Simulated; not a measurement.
HfO₂ in space group Pbca (No. 61; Hf on 8c, O on 8c, O on 8c) under volume change, plane-wave PAW PBEsol, shape and atoms relaxed at each volume.

```tsv
V (Å³/atom)	E − E(relaxed) (meV/atom)	P (GPa)	gap on the k-mesh (eV)
9.968	71.9	24.60	4.54
10.297	30.8	15.60	4.48
10.626	7.4	7.38	4.36
10.954	0.0	0.00	4.23
11.283	6.8	-6.51	4.12
11.611	26.1	-12.13	4.02
11.940	55.9	-16.79	3.95
```

**Question.** What does a third-order Birch–Murnaghan fit give for V₀, B₀ and B′?

**Answer.** V₀ = 10.96 Å³/atom, B₀ = 226 GPa, B′ = 3.1.

**Question.** How does the gap respond to pressure on average over this range, by a straight line in ln V through all seven volumes?

**Answer.** dE_g/d ln V ≈ -3.5 eV, so dE_g/dP = −(dE_g/d ln V)/B₀ ≈ 15 meV/GPa (for the gap sampled on this mesh).

The first step of the workflow began from a Materials Project structure, measured or hypothetical; the Crystallography Open Database files this formula in space group No. 61, but the cells were not matched. It is not the phase usual at ambient conditions (monoclinic, space group No. 14). Symmetry was held in the PBEsol relaxation; whether a distortion lowers the energy is not shown. The run is not spin-polarised. Spin–orbit coupling is left out wherever it is not named.

Potentials: the earlier of the program's two PAW sets. The files were generated under PBE; for other functionals the program regenerates the frozen cores, and for LDA and PBEsol the local potential too.
